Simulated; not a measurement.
According to DFT-HSE06 with PAW potentials, K2PdBr4 in the tetragonal phase (P4/mmm; K on 2e, Pd on 1a, Br on 4j) relaxes to a = 7.512 Å, c = 4.383 Å. Pd has 4 nearest neighbours from 2.45 Å (square planar).

It is gapped at this level: 2.66 eV (smallest direct gap 2.69 eV). The valence maximum lies at X and the conduction minimum at M.

An equation-of-state fit gives a bulk modulus of 10.9 GPa. Bader charges are K +0.87, Pd +0.45, Br -0.55 e.

The first step of the workflow began from a Materials Project structure, measured or hypothetical; the Crystallography Open Database files this formula in space group No. 123, but the cells were not matched. Whether it is the stable phase at ambient conditions was not checked. The HSE06 relaxation kept the symmetry of its start; its stability against distortions is not shown here. The run is not spin-polarised. The hybrid was solved on a coarse mesh, the path and, where they were found, the r²SCAN edge points; its band edges are the extreme levels among these. Spin–orbit coupling is left out wherever it is not named.

Potentials: the later of the program's two PAW sets.
